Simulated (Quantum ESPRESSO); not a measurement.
**Mg(BH₄)₂ (changed cell): field gradients at the nuclei**

```
CELL_PARAMETERS angstrom
      4.27702     0.00000     0.00000
     -2.13851     3.70401     0.00000
      0.00000     0.00000     5.36588
ATOMIC_POSITIONS crystal
  Mg 0.00000 0.00000 0.00000
  B  0.66667 0.33333 0.79563
  B  0.33333 0.66667 0.20437
  H  0.35165 0.17582 0.70535
  H  0.64835 0.82418 0.29465
  H  0.82418 0.17582 0.70535
  H  0.17582 0.82418 0.29465
  H  0.82418 0.64835 0.70535
  H  0.17582 0.35165 0.29465
  H  0.66667 0.33333 0.02296
  H  0.33333 0.66667 0.97704
```
The cell was made here from a computed Materials Project entry: H4 and its equivalents moved by 0.04 Å along (-0.77, -0.44, -0.46), space group kept. The parent is Mg(BH4)2 in P-3m1; whether this form has been observed was not checked. Stability against distortions was not tested.

Convention: |Vzz| is the largest principal value, η_Q = (Vxx − Vyy)/Vzz, |C_Q| = |eQVzz/h|. Cores are frozen. Against all-electron runs on small test molecules, this scheme's |Vzz| missed by +19 % on B, −3 to +1 % on H. Mg had no test against all-electron runs.

Quadrupole moments taken as inputs (sizes, barn, from the tables of PySCF and pymatgen): ²⁵Mg 0.199, ¹¹B 0.0406, ²H 0.00286.

Task: What do the calculations give at each independent site (field gradients by a PBE PAW density (pw.x of a modified build of Quantum ESPRESSO, JTH datasets) with the all-electron reconstruction of Petrilli and co-workers, 30 Ha, k-mesh 6×6×4 through Γ)?

Result: 
| site | site symmetry | Vzz (a.u.) | η_Q | ∣C_Q∣ (MHz) |
|---|---|---|---|---|
| Mg (atom 1) | -3m | -0.073 | 0.00 | 3.43 (²⁵Mg) |
| B (atoms 2, 3) | 3m | -0.052 | 0.00 | 0.49 (¹¹B) |
| H1 (atoms 4, 5, 6, 7, 8, 9) | m | 0.149 | 0.22 | 0.100 (²H) |
| H2 (atoms 10, 11) | 3m | 0.171 | 0.00 | 0.11 (²H) |
